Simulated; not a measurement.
### Question
Al3Ni2 (La2O3 or Ni2Al3 type, space group No. 164) is relaxed with plane-wave PAW r²SCAN. What lattice parameters of the conventional cell result?

### Answer
a = 4.008 Å, c = 4.858 Å.

### Question
Give the free coordinates with the occupied sites.

### Answer
In one choice of origin and axes:

| atom | site | symmetry | x | y | z |
|---|---|---|---|---|---|
| Al | 1a | -3m. | 0.0000 | 0.0000 | 0.0000 |
| Al | 2d | 3m. | 0.6667 | 0.3333 | 0.3517 |
| Ni | 2d | 3m. | 0.3333 | 0.6667 | 0.1462 |

Space group P-3m1 (La2O3 or Ni2Al3 type). The workflow started from a Materials Project entry (that database holds measured and hypothetical structures alike); the Crystallography Open Database copy checked does not list it. Whether it is the stable phase at ambient conditions was not checked. The r²SCAN relaxation kept the symmetry of its start; of distortions, only those at the zone centre were tested. No spin polarisation was allowed. Axis ratios of metals converge slowly with the k-mesh, so a and c are less sure than the volume.

Potentials: the later of the program's two PAW sets.
